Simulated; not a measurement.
# AlIn2N3 and its competing phases

Level of theory: DFT PBE, scalar-relativistic, plane waves, PAW. Settings: cutoff 420 eV, Γ-centred meshes spaced at most about 0.3 Å⁻¹, and about 0.25 Å⁻¹ or finer for metals (2π included), Gaussian smearing. Cells run with spin keep no moment; the others have no spin polarisation.

Formation energies are uncorrected and refer to the elements' standard structures at the same level (N₂ as a molecule).

Temperature and zero-point effects are left out.

The competitors are the elements and 5 reference phases of this chemical system (from databases or known types: Al2InN3, AlIn2N3, AlInN2, AlN, InN), relaxed at the same level; other known phases may be missing.

The candidate was reached from: random cell.

```
Al In N
1.0
     3.90218    0.00000    0.00000
     0.00000    3.90218    0.00000
     0.00000    0.00000    5.59478
Al In N
1 2 3
Direct
  0.50000 0.50000 0.00000
  0.00000 0.00000 0.25471
  0.00000 0.00000 0.74529
  0.50000 0.50000 0.50000
  0.00000 0.50000 0.50000
  0.50000 0.00000 0.50000
```

Question: Where does it stand against these competitors?

Answer: Not stable. Its formation energy is 1.500 eV/atom. The lowest competing mixture at this composition is this:

```csv
phase,space group,source,share of atoms,ΔE_f (eV/atom)
In,-,element,0.3333,-0.0017
N₂ gas,-,element,0.3333,0.000
AlN,P6_3mc (No. 186),COD,0.3333,-1.368
```

The lowest database cell of In (-0.0017) lies slightly below the reference, hence the non-zero entry.

The mixture lies at -0.457 eV/atom, and the candidate lies 1.96 eV/atom above it. The candidate matches no cell in the subsets of the Crystallography Open Database and the Materials Project at hand. Such a cell could exist only far from equilibrium.
